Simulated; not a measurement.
AcAs in the NiAs-type structure

Level of theory: DFT, PBEsol, scalar-relativistic, no spin polarisation; plane waves to 600 eV with PAW datasets, Γ-centred 8×8×4 mesh, 0.05 eV Gaussian smearing. The datasets are the program's generated set soft_2.

```
CELL_PARAMETERS angstrom
4.41449 0.00000 0.00000
-2.20724 3.82306 0.00000
0.00000 0.00000 7.77441
ATOMIC_POSITIONS crystal
Ac 0.00000 0.00000 0.00000
Ac 0.00000 0.00000 0.50000
As 0.33333 0.66667 0.25000
As 0.66667 0.33333 0.75000
```

The structure was built from a prototype; whether the compound forms in it isn't claimed.

Cell and atoms are those of this level's equilibrium.

The cell has space group P6_3/mmc (read at 0.01 Å). In it the stress is -0.01, -0.01, 0.01, 0.00, 0.00, 0.00 GPa and the largest force component 0.000 eV/Å. Each change below starts from this cell, without further relaxation. Stress is in GPa, positive in compression, in the order xx, yy, zz, yz, xz, xy; energies are counted from the cell above and are free energies with the smearing's entropy, which match forces and stress in a metal.

Question: What happens when atom 3 (As) is moved by 0.02 Å along z?

Answer: The energy changes by 1.0 meV per cell, and the force on it along the shift is -0.098 eV/Å (−F/u = 4.92 eV/Å²). Stress: 0.00, 0.00, 0.01, 0.00, 0.00, 0.00.
| atom | Fx (eV/Å) | Fy | Fz |
| --- | --- | --- | --- |
| Ac1 | 0.000 | 0.000 | 0.024 |
| Ac2 | 0.000 | 0.000 | 0.025 |
| As3 | 0.000 | 0.000 | -0.098 |
| As4 | 0.000 | 0.000 | 0.050 |

Question: What stress follows from an engineering strain of 2 % in xz, atoms carried along?

Answer: 0.03, 0.01, 0.04, 0.00, -0.69, 0.00 GPa; the energy changes by 5.6 meV per cell.
The change of the stress over the strain gives a clamped-atom stiffness of about 34 GPa for this component.
In a harmonic crystal the energy would rise by V(½Cε² − σ₀ε), with σ₀ the stress of the unstrained cell, = 5.6 meV, which matches.

For elements this heavy, spin–orbit coupling would shift levels and gaps; it isn't included here.

Time and hardware: 3 timed runs behind this (PBEsol single point; inputs of 4 atoms) took 9.4 to 54 s of wall time each, on 4 threads of Arm Neoverse N1 (where recorded). Launch command of the longest: `dft run input.yaml --threads 4 --pin off --max-ram 4096MiB --backend cpu --events-out ev --progress --plain --runs-dir out`. Some hosts were shared, and the program was a development build.
